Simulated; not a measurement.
Values for one crystal, relaxed and computed with an electronic-structure code at the PBEsol level (PAW); other levels are named.

| Item | Result |
|---|---|
| Volume per atom | 14.21 Å³ |
| Electronic character | metallic (no gap) |
| Young's modulus | 415 GPa |
| Elastic constants (relaxed ions, GPa) | C11 = 446, C12 = 200, C44 = 202 |
| Hill bulk and shear moduli | 282 and 165 GPa |
| Pressure derivative B′ | 4.8 |
| Density of states at the Fermi level | 0.52 states/eV per atom (mean over ±0.08 eV) |

Task: Which of these materials gives this?
A) NbRh3, Cu3Au type
B) TaCo3, Cu3Au type
C) Nb3Sn, A15 (Cr3Si type)
D) NbIr, L1₀ or tetragonal B2

Result: A, NbRh3, Cu3Au type

Space group Pm-3m (Cu3Au type). The workflow started from an entry of the Crystallography Open Database (COD). Whether it is the stable phase at ambient conditions was not checked. The cell was relaxed with PBEsol under the symmetry of its start; whether a distortion lowers the energy is not shown. No spin polarisation was allowed. As this level gives no gap, shear constants depend on the k-mesh and smearing (Fermi–Dirac, 0.1 eV here). Spin–orbit coupling is left out wherever it is not named.

Potentials: the later of the program's two PAW sets.
